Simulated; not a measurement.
In r²SCAN (plane waves, PAW), Fe₂Si in the trigonal phase (P-3m1; Fe on 2d, Fe on 1b, Fe on 1a, Si on 2d) relaxes to a = 3.903 Å, c = 4.820 Å. Its formation energy from the elements is -0.19 eV/atom, with no fitted shifts.

Electronic character: metallic (no gap). The magnetic state found is ferrimagnetic. The net moment is 0.67 μB per atom.

The first step of the workflow began from a Materials Project structure, measured or hypothetical; the Crystallography Open Database copy checked does not list it. Whether it is the stable phase at ambient conditions was not checked. The r²SCAN relaxation kept the symmetry of its start, as lowered by the spin order; its stability against distortions is not shown here. The final state is ferrimagnetic, the only order run, not a proven ground state. Other orbital occupations within this spin state were not tried. For itinerant 3d metals, meta-GGAs of the SCAN family and hybrids are commonly reported to give too large moments. The references are the lowest solids computed at this level, not always the standard phases.

Potentials: the later of the program's two PAW sets.
